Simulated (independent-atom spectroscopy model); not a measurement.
Simulated microprobe data: single-scattering Monte Carlo (8000 tracks, Dirac elastic cross sections, Joy-Luo stopping), k-ratios against notional pure-element standards, absorption on the way out, no fluorescence or Coster-Kronig feeding. H to Be give no line.

**Question.** At 10 keV and take-off angle 52.5° a compound of density 6.827 g/cm³ gives the k-ratios Nb Lα 0.829, Al Kα 0.132. It holds only these elements. What is its simplest formula?

**Answer.** The composition follows by iterating the matrix correction: Nb₂Al, with mass fractions Nb 87.3 %, Al 12.7 %. The matrix corrections, mass fraction over k-ratio, are Nb 1.05, Al 0.96; the escaping fractions of the generated X-rays are Nb 0.91, Al 0.84.

Run: 0.44 s of CPU time on 1 thread of Intel(R) Xeon(R) Processor @ 2.60GHz (shared host), peak memory 0.87 GiB. The time includes the standards where they had not yet been cached.
